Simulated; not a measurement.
```yaml
crystal:
  lattice:
    - [4.2942423012, 0.0, 0.0]
    - [-2.1471211506, 3.7189229229, 0.0]
    - [0.0, 0.0, 3.8114251889]
  atoms:
    - { symbol: Pa, position: [0.0, 0.0, 0.0], spin: 0.05 }
    - { symbol: Re, position: [0.3333333333, 0.6666666667, 0.5] }
    - { symbol: Re, position: [0.6666666667, 0.3333333333, 0.5] }
basis:
  ecutwfc: 420
  ecutrho_ratio: 4
kpoints:
  mp_grid: { grid: [6, 6, 4] }
hamiltonian:
  xc: pbesol
scf:
  occupations: { method: gaussian, width: 0.05 }
output:
  forces: true
  stress: true
  eigenvalues: true
  populations: true
magnetization:
  spin_polarized: true
relax:
  f_tol: 0.01
  max_steps: 40
  cell: { stress_tol: 0.1, fix: [volume] }
```

Question: What does this input ask for?

Answer: It asks for a relaxation of cell shape and atoms at fixed volume of PaRe2 with PBEsol (scalar-relativistic), a cutoff of 420 eV (density cutoff 4 times that), a Γ-centred 6×6×4 mesh and Gaussian smearing of 0.05 eV, with collinear spin, starting moments 0.05, 0.00, 0.00 μB on the atoms in order. Stop at forces under 0.01 eV/Å and stress under 0.1 GPa, or after 40 steps. Forces, stress and eigenvalues are wanted, and also Löwdin populations.

Question: How large is the problem?

Answer: 43 valence electrons, 1195 plane waves at Γ (in the final cell), 24 symmetry operations and 21 irreducible k-points; it took 27 SCF iterations in all.

The cell came from substitution into a structure type; no database entry of this phase was matched, which doesn't show that none exists.

The PBEsol fixed-volume relaxation behind this (3 atoms in its input) took 35 s of wall time on 4 threads (processor not recorded). The program was a development build.
